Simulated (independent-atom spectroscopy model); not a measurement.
**X-ray reflectivity of Al₂O₃ / Si**

Simulated: specular X-ray reflectivity by Parratt recursion with Névot-Croce roughness and Henke factors; no beam divergence or background; θ is the grazing angle of incidence, not 2θ. Photon energy 6930.3 eV; layers from the top.

| layer | density (g/cm³) | thickness (nm) | roughness of its top (nm) |
| --- | --- | --- | --- |
| Al₂O₃ | 3.66 | 1.77 | 0.4 |
| Si | 2.33 | substrate | 0.32 |

```
θ (°)  log₁₀ R
  0.1    -0.01
 0.15    -0.01
  0.2    -0.02
 0.25    -0.08
  0.3    -0.89
 0.35    -1.29
  0.4    -1.57
 0.45    -1.79
  0.5    -1.97
 0.55    -2.13
  0.6    -2.27
 0.65    -2.39
  0.7    -2.50
 0.75    -2.61
  0.8    -2.70
 0.85    -2.80
  0.9    -2.88
 0.95    -2.97
    1    -3.05
 1.05    -3.13
  1.1    -3.21
 1.15    -3.28
  1.2    -3.36
 1.25    -3.43
  1.3    -3.51
 1.35    -3.58
  1.4    -3.65
 1.45    -3.73
  1.5    -3.80
 1.55    -3.88
  1.6    -3.95
 1.65    -4.03
  1.7    -4.11
 1.75    -4.19
  1.8    -4.27
 1.85    -4.35
  1.9    -4.43
 1.95    -4.52
    2    -4.60
 2.05    -4.69
```

The reflectivity stays below one half from 0.3° on. Away from its ends the grid shows no minima deeper than 0.02 in log₁₀ R, and log₁₀ R is -4.7 at 2.05°.
